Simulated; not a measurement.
Input:

Input:
```yaml
crystal:
  lattice:
    - [3.3226620629, 0.0, 0.0]
    - [-1.6613310314, 2.8775097546, 0.0]
    - [0.0, 0.0, 5.1690534602]
  atoms:
    - { symbol: Sc, position: [0.3333333333, 0.6666666667, 0.9907773947] }
    - { symbol: N, position: [0.3333333333, 0.6666666667, 0.4082914543] }
    - { symbol: Al, position: [0.6666666667, 0.3333333333, 0.5040243495] }
    - { symbol: N, position: [0.6666666667, 0.3333333333, 0.8669068014] }
kpoints:
  mp_grid: { grid: [10, 10, 6] }
hamiltonian:
  xc: r2scan
  pseudopotentials: { paw: { folder: ./paw }, kind: paw }
scf:
  occupations: { method: gaussian, width: 0.01 }
relax:
  f_tol: 0.002
  max_steps: 60
  cell: { stress_tol: 0.015 }
output: { eigenvalues: true }
```

Output (shortened):

```
Pseudopotential: Sc, paw, valence charge 11
Pseudopotential: N, paw, valence charge 5
Pseudopotential: Al, paw, valence charge 3
Functional definition: r2SCAN
Crystal: 4 atoms, lattice volume = 49.421 Å³
Basis set: ecut = 500 eV, 1243 PW (Γ), exchange–correlation on 100×100×160 points (64 copies of the dense FFT grid, shifted against one another)
Bands: 16, of which v1, the nominal top of the filled ones, is band 12 counted from 1 (11 counted from 0)
Symmetry: 6 space group operations
Space group: P3m1 (ITA 156), of the structure as read, at distance tolerance 3.7e-5 Å
k-points: 72 of 600 (time reversal used)
SCF iter   1: F=—  HF=-3458.866618 eV  |F-HF|=—  |Δ(HF+E_count)|=         —  Δρ=1.02e-1  dr2=7.56e0  dr2_τ=8.03e-1  ethr=3.10e-3  ⟨swp⟩=5.9  Hψ=5312  notcnv=0
preconditioner: auto → none
SCF iter   2: F=—  HF=-3457.449946 eV  |F-HF|=—  |Δ(HF+E_count)|=    1.42e0  Δρ=6.93e-2  dr2=1.85e0  dr2_τ=4.39e-1  ethr=3.10e-3  ⟨swp⟩=3.6  Hψ=3365  notcnv=0
SCF iter   3: F=—  HF=-3457.255695 eV  |F-HF|=—  |Δ(HF+E_count)|=   1.94e-1  Δρ=2.50e-2  dr2=3.55e-1  dr2_τ=2.91e-2  ethr=3.10e-3  ⟨swp⟩=2.1  Hψ=2493  notcnv=0
SCF iter   4: F=—  HF=-3457.229662 eV  |F-HF|=—  |Δ(HF+E_count)|=   2.60e-2  Δρ=1.13e-2  dr2=4.16e-2  dr2_τ=3.10e-3  ethr=1.48e-3  ⟨swp⟩=2.2  Hψ=1829  notcnv=0
SCF iter   5: F=—  HF=-3457.235147 eV  |F-HF|=—  |Δ(HF+E_count)|=   5.48e-3  Δρ=2.94e-3  dr2=2.65e-3  dr2_τ=3.51e-4  ethr=1.73e-4  ⟨swp⟩=2.1  Hψ=1960  notcnv=0
SCF iter   6: F=—  HF=-3457.235273 eV  |F-HF|=—  |Δ(HF+E_count)|=   1.27e-4  Δρ=6.94e-4  dr2=2.34e-4  dr2_τ=4.22e-5  ethr=1.10e-5  ⟨swp⟩=2.7  Hψ=1957  notcnv=0
SCF iter   7: F=—  HF=-3457.235251 eV  |F-HF|=—  |Δ(HF+E_count)|=   2.22e-5  Δρ=3.14e-4  dr2=2.20e-5  dr2_τ=3.70e-6  ethr=9.76e-7  ⟨swp⟩=2.1  Hψ=1710  notcnv=0
SCF iter   8: F=—  HF=-3457.235256 eV  |F-HF|=—  |Δ(HF+E_count)|=   5.03e-6  Δρ=8.82e-5  dr2=3.85e-6  dr2_τ=1.81e-7  ethr=9.18e-8  ⟨swp⟩=2.0  Hψ=1911  notcnv=0
SCF iter   9: F=-3457.235256 eV  HF=-3457.235256 eV  |F-HF|=5.10e-8  |Δ(HF+E_count)|=   2.07e-7  Δρ=1.86e-5  dr2=7.66e-8  dr2_τ=9.05e-9  ethr=4.17e-10  ⟨swp⟩=3.6  Hψ=5309  notcnv=0
SCF 1 converged in 9 iterations: F = -3457.235256 eV  dr2 = 7.66e-8
relax step   1: F+E_penalty+E_count = -3457.23525629 eV  Δ(F+E_penalty+E_count) = +0.000e0 eV  max|allowed force component| = 1.230e-3 eV/Å  Δτ_max = 0.0000 Å  P = -0.004 GPa  Ω = 49.421 Å³  (9 SCF iters, dr2 threshold 1.00e-7 eV, accepted)
Crystal: 4 atoms, lattice volume = 49.420 Å³
iter 1 solved again at ethr=6.33e-10 eV; its pass at ethr=3.10e-3 eV (dr2=1.52e-7 eV) is discarded
SCF iter   1: F=—  HF=-3457.235257 eV  |F-HF|=—  |Δ(HF+E_count)|=         —  Δρ=2.09e-5  dr2=1.40e-7  dr2_τ=6.39e-8  ethr=6.33e-10  ⟨swp⟩=2.9  Hψ=7559  notcnv=0
preconditioner: auto → none
SCF iter   2: F=—  HF=-3457.235257 eV  |F-HF|=—  |Δ(HF+E_count)|=   9.86e-8  Δρ=1.48e-5  dr2=8.81e-8  dr2_τ=1.38e-8  ethr=5.84e-10  ⟨swp⟩=2.3  Hψ=1864  notcnv=0
SCF iter   3: F=—  HF=-3457.235257 eV  |F-HF|=—  |Δ(HF+E_count)|=   3.43e-9  Δρ=7.61e-6  dr2=1.06e-8  dr2_τ=1.90e-9  ethr=3.67e-10  ⟨swp⟩=2.0  Hψ=1633  notcnv=0
SCF iter   4: F=—  HF=-3457.235257 eV  |F-HF|=—  |Δ(HF+E_count)|=   1.58e-8  Δρ=1.63e-6  dr2=6.65e-10  dr2_τ=1.08e-10  ethr=4.40e-11  ⟨swp⟩=2.0  Hψ=1728  notcnv=0
SCF iter   5: F=-3457.235257 eV  HF=-3457.235257 eV  |F-HF|=4.73e-11  |Δ(HF+E_count)|=  7.15e-10  Δρ=4.51e-7  dr2=8.80e-11  dr2_τ=1.13e-11  ethr=2.35e-12  ⟨swp⟩=4.2  Hψ=3730  notcnv=0
SCF 2 converged in 5 iterations: F = -3457.235257 eV  dr2 = 8.80e-11
relax step   2: F+E_penalty+E_count = -3457.23525672 eV  Δ(F+E_penalty+E_count) = -4.393e-7 eV  max|allowed force component| = 7.663e-4 eV/Å  Δτ_max = 0.0000 Å  P = -0.001 GPa  Ω = 49.420 Å³  energy of the carried Pulay correction = +2.788e-7 eV  (5 SCF …
Crystal: 4 atoms, lattice volume = 49.420 Å³
iter 1 solved again at ethr=2.12e-8 eV; its pass at ethr=3.10e-3 eV (dr2=5.09e-6 eV) is discarded
SCF iter   1: F=—  HF=-3457.235258 eV  |F-HF|=—  |Δ(HF+E_count)|=         —  Δρ=7.64e-7  dr2=2.48e-10  dr2_τ=2.95e-11  ethr=2.12e-8  ⟨swp⟩=3.1  Hψ=8869  notcnv=0
preconditioner: auto → none
SCF iter   2: F=—  HF=-3457.235257 eV  |F-HF|=—  |Δ(HF+E_count)|=   1.02e-6  Δρ=7.25e-7  dr2=3.09e-10  dr2_τ=4.60e-11  ethr=1.03e-12  ⟨swp⟩=3.1  Hψ=2374  notcnv=0
SCF iter   3: F=—  HF=-3457.235257 eV  |F-HF|=—  |Δ(HF+E_count)|=  7.05e-11  Δρ=1.82e-7  dr2=1.27e-11  dr2_τ=1.72e-12  ethr=1.03e-12  ⟨swp⟩=2.0  Hψ=1582  notcnv=0
SCF iter   4: F=-3457.235257 eV  HF=-3457.235257 eV  |F-HF|=9.09e-13  |Δ(HF+E_count)|=  1.82e-12  Δρ=7.59e-8  dr2=2.21e-12  dr2_τ=2.07e-13  ethr=1.00e-12  ⟨swp⟩=5.0  Hψ=4434  notcnv=0
SCF 3 converged in 4 iterations: F = -3457.235257 eV  dr2 = 2.21e-12
relax step   3: F+E_penalty+E_count = -3457.23525672 eV  Δ(F+E_penalty+E_count) = -4.775e-11 eV  max|allowed force component| = 7.641e-4 eV/Å  Δτ_max = 0.0000 Å  P = -0.001 GPa  Ω = 49.420 Å³  stress off target by 7.47e-3 GPa  SCF on the basis re-selected at …
basis re-selected at this cell: Δ(F+E_penalty+E_count) = -4.775e-11 eV, ΔP =  0.000 GPa vs the last step
the relaxation is at rest under the 6 symmetry operations that the run kept from its start: a minimum is not shown …
SCF converged after 4 iterations
Stability not checked: this state was not tested for a lower state beside it, because too few of the mixer's solves of this state at the end of the SCF gave a …
Free energy (F): -3457.235257 eV
Harris-Foulkes:  -3457.235257 eV  (|F-HF|=9.09e-13)
Internal energy: -3457.235257 eV  (E = F + TS)
E sigma→0 (E₀):  -3457.235257 eV
Fermi energy:    9.402583 eV
--- Per-component energies (eV) ---
  E_band       = -149.488039
  E_kinetic    = 495.726169
  E_local      = -1372.944399  (includes V_loc(G=0)·N_el)
  E_nonlocal   = 217.214146
  E_hartree    = 516.421954
  E_xc         = -238.232060
  E_vxc        = -317.941091  (∫ρ·V_xc dr)
  E_paw        = -1732.585016  (= ΣΔE_a)
  E_vpaw       = -223.236367  (= ΣTr[D̂ρ^β])
  E_aug_tail   = 0.000062  (compensation charges beyond the density's cutoff)
  E_vtau       = 18.849543  (kinetic-family band-sum trace: ∫τ·v_τ [+ j·A + Jᵃ·Aᵃ] dr)
  E_ewald      = -1342.478384
  E_core_change = -0.357729  (= ΣΔE_core)
  E_smearing   =  0.000000  (= −TS)
  E_closure    = 0.000000  (closes the sum)
  Σ components = -3457.235257   (vs F -3457.235257, Δ=0.00e0)
  [band-id]    e_kinetic+e_local+e_nonlocal+2·e_hartree+e_vxc+e_vpaw+e_augmentation_tail+e_vtau = -149.488029   (vs E_band -149.488039, Δ=1.07e-5)
--- Forces (eV/Å), atoms counted from 1 ---
  atom   1  Sc     0.00000000     0.00000000    -0.00019278
  atom   2  N      0.00000000     0.00000000    -0.00007223
  atom   3  Al     0.00000000     0.00000000     0.00079605
  atom   4  N      0.00000000     0.00000000    -0.00040333
  max |Σ_I F_I| component: 1.28e-4 eV/Å
--- Stress (GPa, compression-positive) ---
        0.001848       0.000000       0.000000
        0.000000       0.001848       0.000000
        0.000000       0.000000      -0.007467
  P = ⅓ Tr σ = -0.0013 GPa (-0.013 kbar)
--- Band table (eV; the first three rows and the last of 72) ---
  k-point 0: bands = ["-41.1167", "-18.9162", "-18.7092", "-18.7092", "-6.9388", "-5.1236", "3.6103", "6.0160", "6.0160", "6.9035", "6.9035", "7.2032", "11.3312", "13.0769", "13.0769", "14.8466"]
  k-point 1: bands = ["-41.1167", "-18.9188", "-18.7092", "-18.7092", "-6.8557", "-5.2118", "3.6658", "5.9991", "5.9991", "6.9086", "6.9086", "6.9173", "11.6622", "13.1578", "13.1578", "15.0358"]
  k-point 2: bands = ["-41.1167", "-18.9238", "-18.7091", "-18.7091", "-6.6546", "-5.4235", "3.8031", "5.9661", "5.9661", "6.3866", "6.9187", "6.9187", "12.4062", "13.3260", "13.3260", "14.7369"]
  k-point 71: bands = ["-41.0665", "-19.1175", "-18.9328", "-18.8410", "-5.2843", "-4.8926", "3.0139", "4.0155", "5.2965", "6.3161", "6.6981", "7.5363", "11.2688", "12.6374", "13.8388", "14.8563"]
--- Relaxed structure (2 steps of the walk, 2 accepted, 1 SCFs on fresh bases) ---
  F+E_penalty+E_count = -3457.23525672 eV   max|allowed force component| = 7.641e-4 eV/Å   (the final SCF, on the basis selected at the relaxed cell)
  cell:  # Å, volume = 49.4203 Å³
    - [3.3226957362275966, -2.8867768148725814e-11, 0.0]
    - [-1.661347868088798, 2.877538916633771, 0.0]
    - [0.0, 0.0, 5.168850080415236]
  atoms:
    - { symbol: Sc, position: [0.33333333333333326, 0.6666666666666666, 0.9907716483722561] }
    - { symbol: N, position: [0.33333333333333326, 0.6666666666666666, 0.4082969775249805] }
    - { symbol: Al, position: [0.6666666666666665, 0.3333333333333332, 0.5040218283320529] }
    - { symbol: N, position: [0.6666666666666665, 0.3333333333333332, 0.8669095456707101] }
```

Cost: around 30 core-seconds (rough) on shared cores.

The start of the workflow was typed in or built on a structure type; neither database checked (COD, Materials Project) lists it. Its standing as an ambient phase is unchecked. The cell was relaxed with r²SCAN under the symmetry of its start; its stability against distortions is not shown here. The run is not spin-polarised.

Potentials: the earlier of the program's two PAW sets. The files were generated under PBE; for other functionals the program regenerates the frozen cores, and for LDA and PBEsol the local potential too.

The program is a plane-wave DFT code.
